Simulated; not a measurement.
A starting guess for AuBr:

```yaml
crystal:
  lattice:
    - [-3.47000, 3.47000, 4.62600]
    - [3.47000, -3.47000, 4.62600]
    - [3.47000, 3.47000, -4.62600]
  atoms:
    - { symbol: Au, position: [0.87500, 0.12500, 0.75000] }
    - { symbol: Au, position: [0.87500, 0.62500, 0.75000] }
    - { symbol: Au, position: [0.37500, 0.12500, 0.25000] }
    - { symbol: Au, position: [0.87500, 0.12500, 0.25000] }
    - { symbol: Br, position: [0.30500, 0.30500, 0.00000] }
    - { symbol: Br, position: [0.05500, 0.55500, 0.50000] }
    - { symbol: Br, position: [0.44500, 0.94500, 0.50000] }
    - { symbol: Br, position: [0.69500, 0.69500, 0.00000] }
```

**Question.** What pressure and largest force component does plane-wave PAW r²SCAN find here?

**Answer.** 1.9 GPa and 0.31 eV/Å.

**Question.** Cell and atoms are relaxed under the start's symmetry. What changes?

**Answer.** The volume grows by 5.7 % and the energy changes by -7 meV/atom; space group I4_1/amd. Structure at the end of this first relaxation, on a coarse k-mesh:
```yaml
crystal:
  lattice:
    - [-3.57692, 3.57692, 4.60159]
    - [3.57692, -3.57692, 4.60159]
    - [3.57692, 3.57692, -4.60159]
  atoms:
    - { symbol: Au, position: [0.87500, 0.12500, 0.75000] }
    - { symbol: Au, position: [0.87500, 0.62500, 0.75000] }
    - { symbol: Au, position: [0.37500, 0.12500, 0.25000] }
    - { symbol: Au, position: [0.87500, 0.12500, 0.25000] }
    - { symbol: Br, position: [0.30297, 0.30297, 0.00000] }
    - { symbol: Br, position: [0.05297, 0.55297, 0.50000] }
    - { symbol: Br, position: [0.44703, 0.94703, 0.50000] }
    - { symbol: Br, position: [0.69703, 0.69703, 0.00000] }
```

The workflow started from an entry of the Crystallography Open Database (COD), which files this formula under 2 space groups. Its standing as an ambient phase is unchecked. The cell was relaxed with r²SCAN under the symmetry of its start; whether a distortion lowers the energy is not shown. Spin–orbit coupling is left out wherever it is not named.

Potentials: the later of the program's two PAW sets.
